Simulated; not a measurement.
With plane-wave PAW PBE, TaAs2 in the monoclinic phase (C2/m; Ta on 4i, As on 4i, As on 4i) relaxes to a = 9.436 Å, b = 3.420 Å, c = 7.839 Å, β = 119.7°. Against the elements it lies at -472 meV/atom, with no fitted shifts.

Electronic character: metallic (no gap).

The first step of the workflow began from a Materials Project structure, measured or hypothetical; the Crystallography Open Database copy checked does not list it. Its standing as an ambient phase is unchecked. The PBE relaxation kept the symmetry of its start; whether a distortion lowers the energy is not shown. The run is not spin-polarised. The references are the lowest solids computed at this level, not always the standard phases. Scalar-relativistic: spin–orbit coupling is off unless named, which matters more the heavier the elements.

Potentials: the earlier of the program's two PAW sets.
